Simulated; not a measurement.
## Ra₃Si (antiAuCu3 structure)

Method: PBEsol, scalar-relativistic; no spin polarisation; PAW, 600 eV, Γ-centred 6×6×6 mesh, 0.05 eV Gaussian smearing; PAW files: the program's generated set soft_2.

Space group Pm-3m (No. 221). a = 5.551 Å, b = 5.551 Å, c = 5.551 Å, α = 90.00°, β = 90.00°, γ = 90.00°
```tsv
atom	site	symmetry	x	y	z
Ra	3c	4/mm.m	0.0000	0.5000	0.5000
Si	1a	m-3m	0.0000	0.0000	0.0000
```

The cell came from substitution into a structure type; no database entry of this phase was matched, which doesn't show that none exists.

The pressure at this geometry is -0.6 GPa.

Task: Which orbitals carry the states at the Fermi level, and how many states are there?

Result: Within 0.1 eV of it: Si 3p 50 %, Ra 7s 46 % (shares among the projected shells, which hold 56 % of the states there; no valence p shell of Ra is among them). The density of states at the Fermi level is about 2.3 states/eV per cell, averaged over 0.3 eV.

Density of states (tetrahedra, averaged over 0.4 eV; states/eV per cell of 4 atoms; energy in eV from the Fermi level; projections on Löwdin-orthogonalised atomic orbitals, summed over sites):

```csv
E,total,Si 3p,Ra 7s,Si 3s,Ra 6p,Ra 6s
-6.45,0.3,0.0,0.1,0.2,0.0,0.0
-6.05,4.7,0.0,0.4,4.1,0.1,0.0
-5.65,0.0,0.0,0.0,0.0,0.0,0.0
-5.25,0.0,0.0,0.0,0.0,0.0,0.0
-4.85,0.0,0.0,0.0,0.0,0.0,0.0
-4.45,0.0,0.0,0.0,0.0,0.0,0.0
-4.05,0.0,0.0,0.0,0.0,0.0,0.0
-3.65,0.0,0.0,0.0,0.0,0.0,0.0
-3.25,0.0,0.0,0.0,0.0,0.0,0.0
-2.85,0.0,0.0,0.0,0.0,0.0,0.0
-2.45,0.1,0.0,0.0,0.0,0.0,0.0
-2.05,2.6,0.8,1.2,0.1,0.1,0.1
-1.65,1.7,0.8,0.7,0.0,0.1,0.0
-1.25,3.2,1.7,1.0,0.0,0.1,0.0
-0.85,5.6,3.1,0.9,0.0,0.1,0.0
-0.45,5.1,2.8,0.7,0.0,0.1,0.0
-0.05,2.4,0.7,0.6,0.0,0.0,0.0
0.35,3.5,0.4,0.9,0.0,0.0,0.0
0.75,5.5,0.4,1.2,0.0,0.0,0.0
1.15,3.5,0.3,0.5,0.0,0.0,0.0
1.55,4.5,0.2,0.4,0.1,0.0,0.0
1.95,6.9,0.2,0.4,0.1,0.0,0.0
2.35,4.4,0.2,0.5,0.1,0.0,0.0
```

Scalar-relativistic only: spin–orbit splittings of the heavy atoms' levels are missing.

Run time: the PBEsol single point behind this (4 atoms in its input) needed 16 s of wall time on 4 threads (processor not recorded). The program was a development build.
